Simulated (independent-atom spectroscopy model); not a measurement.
Simulated for a thin foil from relativistic binary-encounter-Bethe cross sections with tabulated yields, Coster-Kronig feeding and branching; no absorption or detector response. Only a fixed set of main lines is modelled (Kα, Kβ; from Sc Lℓ, Lη, Lα, Lβ1-4,6,15, Lγ1-3; from Gd Mα and Mβ, which are rough), and Siegbahn partners within 80 eV are merged at their weighted mean. Lines under 0.5 % are left out. Conditions: 300 keV beam, spectrum up to 20 keV.

Question: Every element of the compound shows at least one peak. Which elements are present, and in what ratio?

```
energy (keV)  relative intensity
       0.677               100.0
       3.045                 3.3
       3.272                 1.1
       3.443                87.0
       3.663                36.9
       3.734                15.4
       3.792                0.66
       3.905                10.3
       4.132                 4.5
       4.376                 3.0
```

In this model the signal per atom, relative to the largest, is 0.575 for the peak at 0.677, 1.00 for the peak at 3.443.

Answer: SnF₂. Assignments: 0.677 F Kα1,2, 3.045 Sn Lℓ, 3.272 Sn Lη, 3.443 Sn Lα1,2, 3.663 Sn Lβ1, 3.734 Sn Lβ3,4, 3.792 Sn Lβ6, 3.905 Sn Lβ2,15, 4.132 Sn Lγ1, 4.376 Sn Lγ2,3. Intensity over signal per atom gives F 100.0/0.575 ≈ 170, Sn 87.0/1.00 ≈ 87, in the ratio 2 : 1.
